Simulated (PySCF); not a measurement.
Data sheet of C4H7BF2 (SMILES FB1CCC[C@H]1F)

**Molecular properties.** Dipole moment: 2.46 D (CAM-B3LYP/def2-TZVP, PySCF) [1]. Dipole moment: 2.23 D (PBE/def2-TZVP, PySCF) [1]. Highest occupied level: -9.60 eV (CAM-B3LYP/def2-TZVP, PySCF) [1]. Highest occupied level: -6.61 eV (PBE/def2-TZVP, PySCF) [1]. Mean static polarisability: 57.6 bohr³ (CAM-B3LYP/def2-TZVP, PySCF) [1]. Mean static polarisability: 60.7 bohr³ (PBE/def2-TZVP, PySCF) [1]. Orbital gap: 9.93 eV (CAM-B3LYP/def2-TZVP, PySCF) [1]. Orbital gap: 4.75 eV (PBE/def2-TZVP, PySCF) [1].

[1] gas phase, geometry PBE-D3(BJ)/def2-SVP.

Each value carries the errors of the level beside it; levels differ from row to row.
